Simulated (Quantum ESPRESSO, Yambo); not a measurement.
## G0W0 results for TlBr

```
TlBr
1.0
    0.00000     3.27874     3.27874
    3.27874     0.00000     3.27874
    3.27874     3.27874     0.00000
Br Tl
1 1
Cartesian
  3.27874   3.27874   3.27874
  0.00000   0.00000   0.00000
```

Cell and atoms were relaxed with PBEsol from Materials Project entry mp-568560, within its symmetry.

Starting point: norm-conserving PBE (stringent potentials; Quantum ESPRESSO, 90 Ry, without SOC). G0W0 in Yambo: 4×4×4 Γ-centred k mesh, bands 10 to 326 and a 15 Ry block in the screening, 326 bands in G with the Bruneval-Gonze terminator, plasmon pole fitted at 27.2 eV.

```json
{
  "PBE gap along the band path": "1.97 eV",
  "PBE gap between the mesh's edge points (L → L)": "1.97 eV",
  "G0W0 gap between the same points": "3.76 eV"
}
```

```
k point  band  E PBE (eV)  E QP (eV)  shift (eV)     Z
-------  ----  ----------  ---------  ----------  ----
Γ          VB       -1.89      -3.99       -2.10  0.79
Γ          CB        6.26       6.74        0.48  0.81
L          VB        0.00      -1.73       -1.73  0.81
L          CB        1.97       2.03        0.05  0.84
X          VB       -2.47      -4.50       -2.03  0.79
X          CB        5.27       5.09       -0.18  0.81
W          VB       -0.97      -2.88       -1.91  0.80
W          CB        3.80       4.12        0.33  0.83
```

Energies count from the PBE valence-band maximum.

Nearest settings tried, and what they do to the gap: 170 bands in G: +3 meV; 170 bands in W, 170 bands in G: -31 meV; 9 Ry block (259 vectors against 531): -74 meV. Not varied: mesh. So the settings aren't converged at that level.

Spin-orbit coupling is left out; with 6p states at a band edge it can lower the gap by many tenths of an eV, most of a small gap.

This is not the ordinary phase of the substance; no match was found in the copy of COD used, and its stability was not checked.
